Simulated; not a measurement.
**Mg3Pa (BiF3-type structure)**

The computed numbers are results of PBEsol, scalar-relativistic (collinear spin) in a plane-wave PAW code at 420 eV, Γ-centred 8×8×8 mesh, 0.05 eV Gaussian smearing; PAW files: the program's generated set soft_2.

```cif
data_structure
_symmetry_space_group_name_H-M 'Fm-3m'
_symmetry_Int_Tables_number 225
_cell_length_a 7.1925
_cell_length_b 7.1925
_cell_length_c 7.1925
_cell_angle_alpha 90.000
_cell_angle_beta 90.000
_cell_angle_gamma 90.000
_cell_volume 372.08
loop_
_atom_site_label
_atom_site_type_symbol
_atom_site_symmetry_multiplicity
_atom_site_Wyckoff_symbol
_atom_site_fract_x
_atom_site_fract_y
_atom_site_fract_z
_atom_site_occupancy
Pa1 Pa 4 a 0.00000 0.00000 0.00000 1
Mg1 Mg 4 b 0.50000 0.00000 0.00000 1
Mg2 Mg 8 c 0.25000 0.75000 0.75000 1
```

This is a trial structure made by placing the elements on a prototype's sites, so it needn't be the stable form.

Magnetic state: ferromagnetic, site spin moments Pa 0.74 μB.

The cell above was scaled in volume, its shape and atoms being fixed by the lattice's symmetry. Energies are counted from the cell above.

Cell and atoms are those of this level's equilibrium.

```tsv
V (Å³/atom)	ΔE (meV/atom)	P (GPa)	largest moment (μB)
22.32	?	?	?
22.79	1.5	1.0	0.71
23.26	0.0	0.0	0.74
23.72	1.4	-1.0	0.78
24.19	5.5	-1.8	0.81
```

Problem. Fill in the withheld row.

Solution. ΔE (meV/atom): 6.2, P (GPa): 2.2, largest moment (μB): 0.68.

Problem. What do the points give for the equilibrium volume, the bulk modulus and its pressure derivative (third-order Birch–Murnaghan)?

Solution. V0 = 23.25 Å³/atom, B0 = 50 GPa, B0′ = 4.2.

B0·V0 = 50.3 GPa × 23.25 Å³ = 7.29 eV/atom sets the scale: near the minimum ΔE ≈ ½ B0 V0 x², with x = V/V0 − 1, and a pressure of 0.5 GPa squeezes the volume by about 1 %. At the ends of the curve: x = −4.0 % predicts 5.8 meV/atom and the run gives 6.2; x = +4.0 % predicts 5.9 meV/atom and the run gives 5.5. The lopsidedness is anharmonic: atoms resist being pushed together more than being pulled apart.

The moment grows with the volume: wider spacing narrows the bands, and exchange then polarises them more fully.

These numbers lack spin–orbit coupling. The run wasn't fully tested for a lower electronic state. Site moments are of spin, integrated over atomic spheres. No antiparallel order was tried. The run is a metal.

Run times: 5 of the runs behind this (inputs of 4 atoms) took 13 to 25 s of wall time each (median 14 s), on 4 threads (processor not recorded). The program was a development build.
